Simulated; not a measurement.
YN (rock salt): values from a third-order Birch-Murnaghan fit to a volume scan beside measured ones. Computed values: PBEsol (plane waves to 420 eV, PAW, scalar-relativistic). The relaxation of YN began in Pnma and ended in this group. YN is run without spin polarisation. YN was relaxed with its symmetry unable to fall.

| quantity | reference | kind |
|---|---|---|
| Lattice constant a (Å) | 4.877 | measured, room temperature or unstated |

References as given in: G. Soto, M.G. Moreno-Armenta, A. Reyes-Serrato, Computational Materials Science (2007), arXiv:cond-mat/0703568. Values not taken to low temperature hold thermal and zero-point shifts that a static calculation lacks, so small differences there are no errors of the method.

### Question
What does PBEsol give, and how far is that from the reference?

### Answer
```
quantity                PBEsol  difference
----------------------  ------  ----------
Lattice constant a (Å)   4.856      -0.4 %
```



(Under strain, the slope of the energy per volume gives the stress and its curvature an elastic modulus.)
